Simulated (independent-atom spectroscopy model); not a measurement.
Simulated characterisation of Ni₃Pb₂S₂

Density 8.867 g/cm³ (from a cell in the Crystallography Open Database); formula mass 655 g/mol; mass fractions Ni 26.9 %, Pb 63.3 %, S 9.8 %.

**X-ray fluorescence.** Calculated with the Sherman equation for a thick sample under monochromatic light: primary fluorescence only, ideal detector. Only a fixed set of main lines is modelled (Kα, Kβ; from Sc Lℓ, Lη, Lα, Lβ1-4,6,15, Lγ1-3; from Gd Mα and Mβ, which are rough), and Siegbahn partners within 80 eV are merged at their weighted mean. Lines under 1 keV or 0.3 % are left out.

Conditions: 8.048 keV photons, incidence 45°, take-off 45° from the surface.

```
energy (keV)  assignment  relative intensity  depth (μm)
       2.307     S Kα1,2                33.9        0.68
       2.347    Pb Mα1,2               100.0        0.71
       2.444       Pb Mβ                62.1        0.77
       2.464     S Kβ1,3                 2.4        0.78
```

The depth is the 1/e sampling depth of each line in this geometry.

**X-ray optical constants.** Calculated from Henke scattering factors for independent atoms, n = 1 − δ + iβ; rough below about 100 eV and near edges. The attenuation length counts photoabsorption alone, and no critical angle is given where β exceeds 0.3 δ.

| hν (eV) | δ | β | attenuation length (μm) | critical angle (°) |
| --- | --- | --- | --- | --- |
| 350 | 5.121e-03 | 3.812e-03 | 0.0740 | – |
| 375 | 4.730e-03 | 3.425e-03 | 0.0768 | – |
| 392.4 | 4.475e-03 | 3.144e-03 | 0.0800 | – |
| 904 | 1.157e-03 | 7.653e-04 | 0.143 | – |
| 2293.2 | 2.255e-04 | 3.941e-05 | 1.09 | 1.22 |
| 5414.7 | 5.178e-05 | 7.331e-06 | 2.49 | 0.583 |
| 6403.8 | 3.702e-05 | 4.040e-06 | 3.81 | 0.493 |
| 8047.8 | 2.294e-05 | 1.784e-06 | 6.87 | 0.388 |
| 20900 | 3.589e-06 | 2.306e-07 | 20.5 | 0.153 |
| 22162.9 | 3.197e-06 | 1.863e-07 | 23.9 | 0.145 |

The total electron density is 2.28 per Å³.

**Photon attenuation.** Mixture-rule values, computed from tabulated elemental coefficients (Elam et al. 2002): photoabsorption, coherent and incoherent scattering.

| hν (keV) | μ/ρ (cm²/g) | half-value layer (mm) | photo (%) | coherent (%) | incoherent (%) |
| --- | --- | --- | --- | --- | --- |
| 2.7 | 1873 | 0.000417 | 99.6 | 0.4 | 0.0 |
| 20 | 64.00 | 0.0122 | 97.3 | 2.6 | 0.1 |
| 40 | 10.42 | 0.0750 | 92.7 | 6.2 | 1.0 |
| 80 | 1.754 | 0.446 | 81.2 | 12.3 | 6.5 |
| 115 | 2.579 | 0.303 | 91.2 | 4.5 | 4.3 |
| 122.1 | 2.225 | 0.351 | 90.4 | 4.7 | 4.9 |
| 140.5 | 1.580 | 0.495 | 88.0 | 5.2 | 6.8 |
| 203 | 0.6649 | 1.18 | 78.8 | 6.3 | 14.9 |
| 300 | 0.2970 | 2.63 | 63.4 | 6.9 | 29.7 |
| 661.7 | 0.09768 | 8.00 | 28.4 | 4.7 | 66.9 |

**Photoelectron survey.** Simulated without chemical shifts from Dirac-Slater cross sections, dipole angular factors and TPP-2M paths; analyser transmission is flat. The TPP-2M gap parameter is set to 0, which shortens the paths if the solid is an insulator. Listed are full shells bound by more than 14 eV, with kinetic energy above 150 eV and area above 1 % of the strongest (a doublet is listed only if both partners pass the cuts on binding and kinetic energy, and then whole if its stronger partner passes 1 %); Auger lines and the 2s levels of N, O and F are left out, and shallow levels are bands in real solids.

Conditions: photon energy 1486.7 eV, 60° between source and analyser.

```tsv
binding energy (eV)	assignment	relative intensity
18.1	Pb 5d5/2	13.6
20.7	Pb 5d3/2	9.5
66.2	Ni 3p3/2	18.4
68.0	Ni 3p1/2	9.5
83.3	Pb 5p3/2	11.2
106.4	Pb 5p1/2	4.4
110.8	Ni 3s	11.4
136.9	Pb 4f7/2	100.0
141.7	Pb 4f5/2	78.4
147.0	Pb 5s	4.5
162.5	S 2p3/2	8.7
163.6	S 2p1/2	4.4
230.9	S 2s	11.5
412.2	Pb 4d5/2	88.0
434.3	Pb 4d3/2	58.5
643.5	Pb 4p3/2	36.5
761.9	Pb 4p1/2	10.8
852.7	Ni 2p3/2	99.1
870.0	Ni 2p1/2	50.2
891.8	Pb 4s	9.1
1008.6	Ni 2s	31.1
```
